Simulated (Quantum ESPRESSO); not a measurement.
```
PbF4
1.0
   -2.14675     2.14675     3.93302
    2.14675    -2.14675     3.93302
    2.14675     2.14675    -3.93302
Pb F
1 4
Direct
  0.00000   0.00000   0.00000
  0.74815   0.74815   0.00000
  0.25185   0.25185   0.00000
  0.50000   0.00000   0.50000
  0.00000   0.50000   0.50000
```
The cell comes from the Materials Project (a computed structure). It is PbF4 in I4/mmm; whether this form has been observed was not checked. Stability against distortions was not tested. Forces on the atoms reach 0.28 eV/Å at this level.

A lattice sum over point charges, one formal value an element (Pb +4, F -1), with no Sternheimer factor, costs far less than a self-consistent run. Taken along the main axis of each site's self-consistent tensor, it gives:

```tsv
site	V along that axis, point charges (a.u.)
Pb (atom 1)	-0.022
F1 (atoms 2, 3)	0.140
F2 (atoms 4, 5)	0.217
```

**Question.** How do the values of a PBE PAW density (pw.x of a modified build of Quantum ESPRESSO, JTH datasets) with the all-electron reconstruction of Petrilli and co-workers compare?

**Answer.** 
```
site  Vzz, PAW (a.u.)  PAW over point charges
----  ---------------  ----------------------
Pb             -4.471                     200
F1              2.437                      17
F2              1.993                     9.2
```
  Cores are frozen. Against all-electron runs on small test molecules, this scheme's |Vzz| missed by −6 to +4 % (−29 % in KF) on F. Pb had no test against all-electron runs. Spin–orbit coupling is left out, a limit on Pb.
